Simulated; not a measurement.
Polymorphs of ReS$_{2}$, each relaxed with the unnamed program at the PBE level (PAW):

A: R-3m, a = b = 3.101 Å, c = 21.366 Å, α = β = 90.00°, γ = 120.00°

B: rutile (P4_2/mnm), a = 5.493 Å, b = 5.493 Å, c = 3.615 Å, α = 90.00°, β = 90.00°, γ = 90.00°

C: fluorite (Fm-3m), a = 5.762 Å, b = 5.762 Å, c = 5.762 Å, α = 90.00°, β = 90.00°, γ = 90.00°

D: R3m, a = 3.314 Å, b = 3.314 Å, c = 20.950 Å, α = 90.00°, β = 90.00°, γ = 120.00°

E: Pnnm, a = 5.139 Å, b = 5.859 Å, c = 3.224 Å, α = β = γ = 90.00°

Problem. Put the candidates in order of energy per atom at 0 K, lowest first, for PBE.

Solution. E (+0 meV/atom), D (+42 meV/atom), A (+98 meV/atom), B (+128 meV/atom), C (+328 meV/atom)

Constructed cells (a structure type filled with these elements, in neither database checked): A; B; C; D; E. Weakly bound layers, chains or molecules computed without a dispersion correction, so cells and soft constants are ill determined: A; D. All cells were relaxed under the symmetry of their starts (and spin orders); stability against distortions was not tested throughout. Rows with no word on spin ran without spin polarisation. Scalar-relativistic: spin–orbit coupling is off unless named, which matters more the heavier the elements.

Energies hold the estimated change up to a 700 eV cutoff; steps of a few meV lie near the error of the meshes.

Potentials: the later of the program's two PAW sets.
